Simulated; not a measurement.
## ScGa$_{3}$ as a host for H

All numbers below come from DFT PBE, scalar-relativistic, plane waves, PAW.

Plane waves to 420 eV, a k mesh through Γ of 8×8×8 on the computed 4-atom cell and Gaussian smearing (0.10 eV); no spin polarisation for the host; each changed cell takes a mesh and smearing chosen by its own gap and starts from the host's moments or customary ones, or runs without spin. Cells and atoms are relaxed to the nearest stationary point that keeps the symmetry of their start (forces under 0.02 to 0.04 eV/Å, stress under 0.1 to 0.2 GPa); energies are at zero smearing, without zero-point or thermal terms.

Relaxed host (gap on the mesh 0 eV):

```
CELL_PARAMETERS angstrom
4.12470 0.00000 0.00000
0.00000 4.12470 0.00000
0.00000 0.00000 4.12470
ATOMIC_POSITIONS crystal
Sc 0.00000 0.00000 0.00000
Ga 0.00000 0.50000 0.50000
Ga 0.50000 0.00000 0.50000
Ga 0.50000 0.50000 0.00000
```

Cases: (1) 1 H in a 1×1×1 repeat of the cell, at (0.500 0.500 0.500) in fractions of that repeat, 2.06 Å from the nearest atom of the relaxed host; (2) 1 H in a 2×1×1 repeat of the cell, at (0.250 0.500 0.500) in fractions of that repeat, 2.06 Å from the nearest atom of the relaxed host; (3) 1 H in a 2×1×1 repeat of the cell, at (0.018 0.037 0.500) in fractions of that repeat, 1.92 Å from the nearest atom of the relaxed host.

Task: Give the energy per H taken from half an H2 molecule (negative: uptake is favourable), the swelling and the final surroundings.

Result:
```json
{"case": "1", "formula": "ScGa3H", "energy per H (eV)": "1.28", "ΔV (%)": "+6.8", "principal strains (%)": "+2.2 +2.2 +2.2", "nearest host atoms of the first H": "6 (Ga) from 2.11 Å"}
{"case": "2", "formula": "Sc2Ga6H", "energy per H (eV)": "1.28", "ΔV (%)": "+3.7", "principal strains (%)": "+3.0 +3.0 -2.2", "nearest host atoms of the first H": "6 (Ga) from 2.01 Å"}
{"case": "3", "formula": "Sc2Ga6H", "energy per H (eV)": "0.79", "ΔV (%)": "+3.7", "principal strains (%)": "+2.5 +2.4 -1.2", "nearest host atoms of the first H": "2 (Ga) from 1.83 Å"}
```

Each ion keeps what symmetry its start has, so a lower place off a symmetric site can be missed, above all for H.

Relaxed structure of case 3, the lowest per ion:

```
CELL_PARAMETERS angstrom
8.45603 0.00414 0.00000
0.00207 4.22297 0.00000
0.00000 0.00000 4.07614
ATOMIC_POSITIONS crystal
Sc 0.00054 0.00231 0.00000
Sc 0.49343 0.98270 0.00000
Ga 0.49726 0.47864 0.50000
Ga 0.97002 0.52220 0.50000
Ga 0.26324 0.94758 0.50000
Ga 0.73746 0.99506 0.50000
Ga 0.24761 0.48946 0.00000
Ga 0.74161 0.48766 0.00000
H 0.06736 0.13142 0.50000
```

Run times: of two of the runs behind this (PBE cell relaxation; inputs of 4 to 5 atoms), the shorter took 15 s of wall time and the longer 22 s, on 2 threads of Intel Xeon Platinum 8259CL (Skylake/Cascade Lake). Launch command: `dft run input.yaml --threads 2 --pin off --max-ram 5120MiB --backend cpu --events-out ev --progress --plain --runs-dir out`. The machines were shared, and the program was a development build.
